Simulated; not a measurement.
# (V,Ta) mixing in the structure of V

Level of theory: DFT PBE, scalar-relativistic, plane waves, PAW. Settings: 420 eV cutoff, 12×12×12 k-mesh, Gaussian smearing of 0.10 eV, collinear spin.

Starting point, cell and atoms relaxed:

```
V
1.0
     0.00000   -2.99718    2.99718
     2.99718   -2.99718    0.00000
     2.99718    0.00000    2.99718
V
4
Direct
  0.00000 0.00000 0.00000
  0.25000 0.25000 0.25000
  0.50000 0.50000 0.50000
  0.75000 0.75000 0.75000
```

Ta takes some of the 4 V sites (atoms counted from 1 in the order above); cell and atoms are relaxed within the symmetry of each ordered start. In these cells symmetry holds every atom in place, which can leave the energies too high. The mixing energy is per mixed site over the two end members in this structure and cell, which needn't be the stable phases, so a gain doesn't show that the mixture is stable. These are small ordered cells, not random alloys.

Spin-orbit coupling is left out, which matters for the bands and energies of heavy elements. Starting moments were lost in some runs.

| x(Ta) | sites with Ta | ΔH_mix (meV/site) | V (Å³/atom) | excess V (%) | space group |
| --- | --- | --- | --- | --- | --- |
| 0.000 | none | 0.0 | 13.46 | 0.00 | Im-3m (229) |
| 0.250 | 4 | 46.5 | 14.74 | 0.48 | Fm-3m (225) |
| 0.500 | 2 4 | 22.7 | 15.93 | 0.34 | Pm-3m (221) |
| 0.500 | 3 4 | ? | ? | ? | ? |
| 0.750 | 1 2 4 | ? | ? | ? | ? |
| 1.000 | all | 0.0 | 18.28 | 0.00 | Im-3m (229) |

(1) Fill in the row with Ta on sites 1 2 4.

(2) Fill in the row with Ta on sites 3 4.

Answers

(1) ΔH_mix 46.9 meV/site; V 17.18 Å³/atom; excess V 0.62 %; space group Fm-3m (225).

(2) ΔH_mix 82.9 meV/site; V 16.02 Å³/atom; excess V 0.94 %; space group Fd-3m (227).

Cost: 6 runs of about 8 core-minutes in all, on Arm Neoverse V2 (shared hosts).